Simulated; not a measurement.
Question: Each is relaxed and computed with an electronic-structure code at the r²SCAN level (PAW). Which is the only metal?
A. LaCuGe2, Cmcm (La on 4c, Cu on 4c, Ge on 4c, Ge on 4c)
B. GeTePt, P2_13 (Ge on 4a, Te on 4a, Pt on 4a)
C. SiGe, Pmma (Si on 2e, Ge on 2f)
D. SiGe3, P-4m2 (Si on 1a, Ge on 2g, Ge on 1c)

Answer: A, LaCuGe2, Cmcm (La on 4c, Cu on 4c, Ge on 4c, Ge on 4c). LaCuGe2: metal; SiGe: gap 0.58 eV (indirect); GeTePt: gap 0.37 eV (indirect); SiGe3: gap 0.56 eV (indirect). Typed or built starts, not in the databases checked: SiGe, Pmma (Si on 2e, Ge on 2f); SiGe3, P-4m2 (Si on 1a, Ge on 2g, Ge on 1c). Standing as an ambient phase not checked: LaCuGe2, Cmcm (La on 4c, Cu on 4c, Ge on 4c, Ge on 4c); GeTePt, P2_13 (Ge on 4a, Te on 4a, Pt on 4a). All cells were relaxed under the symmetry of their starts (and spin orders); stability against distortions was not tested throughout. Rows with no word on spin ran without spin polarisation. Scalar-relativistic: spin–orbit coupling is off unless named, which matters more the heavier the elements.

Potentials: the earlier of the program's two PAW sets. The files were generated under PBE; for other functionals the program regenerates the frozen cores, and for LDA and PBEsol the local potential too.
